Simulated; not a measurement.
## Ti3W2C5: balancing the decomposition

Computed with DFT PBE, scalar-relativistic, plane waves, PAW. Settings: cutoff 420 eV, Γ-centred meshes spaced at most about 0.3 Å⁻¹, and about 0.25 Å⁻¹ or finer for metals (2π included), Gaussian smearing. No spin polarisation.

Formation energies are uncorrected and refer to the elements' standard structures at the same level.

All energies are static (0 K, no zero-point motion). These runs have no spin–orbit coupling, which can matter for W. The reference form of C is held partly by dispersion forces, which this level lacks.

A trial structure of Ti3W2C5 (reached from: Ti and W ordered on tungsten carbide sites; relaxed: space group P-6m2 (No. 187), a = 2.977 Å, c = 13.885 Å) has a formation energy of -0.140 eV/atom. At its composition the lowest mixture among the elements and 8 reference phases computed alike (others may be missing) consists of these:

```csv
phase,source,ΔE_f (eV/atom)
TiC (Fm-3m),textbook type,-0.831
WC (P-6m2),Materials Project,-0.145
```

Task: Write the balanced decomposition and find its energy per atom, per formula unit and per mole of formula units.

Result: Balancing Ti, W and C gives Ti3W2C5 → 3 TiC + 2 WC. The left side holds 10 atoms, and the products take 6/10 (TiC) and 4/10 (WC) of them. The mixture therefore lies at 6/10 × (-0.831) + 4/10 × (-0.145) = -0.557 eV/atom. The reaction energy is -0.557 − (-0.140) = -0.417 eV/atom. Times 10 atoms that is -4.170 eV per Ti3W2C5, and times 96.485 it is -402 kJ per mole of Ti3W2C5. Decomposition is downhill, so the trial structure is unstable against this mixture.
